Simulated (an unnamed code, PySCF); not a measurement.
Task: Find candidates with highest occupied level -17 to -13 eV (CAM-B3LYP/def2-TZVPD, PySCF); vertical ionisation energy (to the doublet) 13 to 19 eV (CCSD(T)/CBS(def2-TZVPPD,def2-QZVPPD), the unnamed code).

Result: Several could match; the ones computed here, all singly charged cations:

```tsv
substance	highest occupied level	vertical ionisation energy (to the doublet)	conditions
CdCl+ (SMILES [Cl][Cd+])	-15.81 eV	16.91 eV	gas phase, geometry B3LYP-D3(BJ)/def2-TZVPD; geometry B3LYP-D3(BJ)/def2-TZVP (unnamed code). Frozen core, no spin-orbit coupling
BrZn+ (SMILES [Zn+][Br])	-15.60 eV	16.73 eV	gas phase, geometry PBE0-D3(BJ)/def2-TZVP; geometry B3LYP-D3(BJ)/def2-TZVP (unnamed code). Frozen core, no spin-orbit coupling
BrSn+ (SMILES [Br][Sn+])	-15.62 eV	16.77 eV	gas phase, geometry B3LYP-D3(BJ)/def2-TZVP; geometry B3LYP-D3(BJ)/def2-TZVP (unnamed code). Frozen core, no spin-orbit coupling
HgI+ (SMILES [I][Hg+])	-14.60 eV	15.64 eV	gas phase, geometry B3LYP-D3(BJ)/def2-TZVP; geometry B3LYP-D3(BJ)/def2-TZVP (unnamed code). Frozen core, no spin-orbit coupling
IZn+ (SMILES [Zn+][I])	-14.55 eV	15.57 eV	gas phase, geometry r2SCAN-D4/def2-TZVP; geometry B3LYP-D3(BJ)/def2-TZVP (unnamed code). Frozen core, no spin-orbit coupling
```

Stability and synthesis are not judged here.
